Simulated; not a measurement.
Candidates compared on computed values. A metal film that reacts with Ge consumes substrate; on a shallow junction the depth consumed per thickness of contact matters as much as the driving force.

NiGe serves as the reference. 5 nm of metal is deposited and fully reacted. All products have no gap at this level.

Levels of theory: volume per atom: r²SCAN, relaxed cell; metal volume, Ge volume: r²SCAN, the element in its room-temperature structure; ΔH_f: r²SCAN, 0 K, against the elements in the same set-up, no fitted corrections.

Runs started from generated or typed cells of the structure named: NiGe. Whether these are the forms stable at ambient conditions was not checked: TiGe2 (Fddd, oF24). No claim is made that these are known or stable phases: Hf3Ge2 (P4/mbm, tP10); Zr5Ge3 (P6₃/mcm, hP16). Run without spin polarisation: NiGe. Spin–orbit coupling is left out unless named. No other phase of the formula is at hand at the same level beside TiGe2 (Fddd, oF24), Zr5Ge3 (P6₃/mcm, hP16), Hf3Ge2 (P4/mbm, tP10). ΔH_f counts from the lowest computed solid of each element: Ge (Fd-3m), Hf (P6_3/mmc), Ni (Fm-3m, ferromagnetic), Ti (P6/mmm, the ω phase, which r²SCAN puts below the usual hcp form), Zr (P6_3/mmc).

| crystal | Ge atoms per metal atom | V (Å³/atom) | V of the metal (Å³/atom) | V of Ge (Å³/atom) | ΔH_f (eV/atom) |
|---|---|---|---|---|---|
| Hf3Ge2 (P4/mbm, tP10) | 0.667 | 18.75 | 22.35 | 22.83 | −0.759 |
| NiGe (Pnma), reference | 1.000 | 13.30 | 10.52 | 22.83 | −0.265 |
| Zr5Ge3 (P6₃/mcm, hP16) | 0.600 | 19.86 | 23.51 | 22.83 | −0.882 |
| TiGe2 (Fddd, oF24) | 2.000 | 15.82 | 17.31 | 22.83 | −0.396 |

Definitions used: Ge consumed = metal thickness × y × V(Ge)/V(metal); product = metal thickness × (1 + y) × V/V(metal); ratio = consumed/product; volume change = product/(metal + consumed) − 1.

Q: Compute Ge consumed, product thickness, Ge consumed per nm of product and volume change for TiGe2 (Fddd, oF24), showing the steps.

A: 
1. Ge consumed: 5 × 2.000 × 22.83/17.31 = 13.19 nm
2. product thickness: 5 × (1 + 2.000) × 15.82/17.31 = 13.71 nm
3. Ge consumed per nm of product: 13.19/13.71 = 0.96
4. volume change: 100 × (13.71/(5 + 13.19) − 1) = −25 %

Q: Which order results for Ge consumed per nm of product (lowest first)?

A: The same steps for every row:

| crystal | Ge consumed (nm) | product thickness (nm) | consumed per nm of product | volume change (%) |
|---|---|---|---|---|
| Hf3Ge2 (P4/mbm, tP10) | 3.41 | 6.99 | 0.49 | −17 |
| NiGe (Pnma), reference | 10.85 | 12.64 | 0.86 | −20 |
| Zr5Ge3 (P6₃/mcm, hP16) | 2.91 | 6.76 | 0.43 | −15 |
| TiGe2 (Fddd, oF24) | 13.19 | 13.71 | 0.96 | −25 |

In order of Ge consumed per nm of product, lowest first: Zr5Ge3 (P6₃/mcm, hP16) (0.43 ± 0.014), Hf3Ge2 (P4/mbm, tP10) (0.49 ± 0.015), NiGe (0.86 ± 0.027), TiGe2 (Fddd, oF24) (0.96 ± 0.030). The ± follows from allowances picked for this note (volume per atom 1 %, 3 % for the model), carried to first order and added in quadrature; ≈ joins neighbours closer than their two ± added in quadrature. 2 of the 3 others clearly beat the reference on this figure.

Which phase forms first is kinetic; barrier heights, resistivities and agglomeration are not treated. Phases over 50 meV/atom above the lowest one at hand were not drawn (by r²SCAN where it compared them, else by the largest value; a layered or molecular lowest phase counts only with a dispersion term); other phases could lie lower still. Each row is the phase named, which need not be the stable one under ambient conditions. The rows are a sample and no shortlist: familiar crystals first, some related and some not, whatever their agreement with measurement; tables with many equal figures were not kept. Limits of the draw: ΔH_f under −0.03 eV/atom; for ΔH_f, runs without a dispersion term and no Mn. As a rule kept out of such tables: 4f compounds, open-shell compounds run without a Hubbard term, cells found unstable in the tests at hand, cells close to a higher symmetry, and runs set to a pressure or over 12 % in volume from the crystal's fullest run.
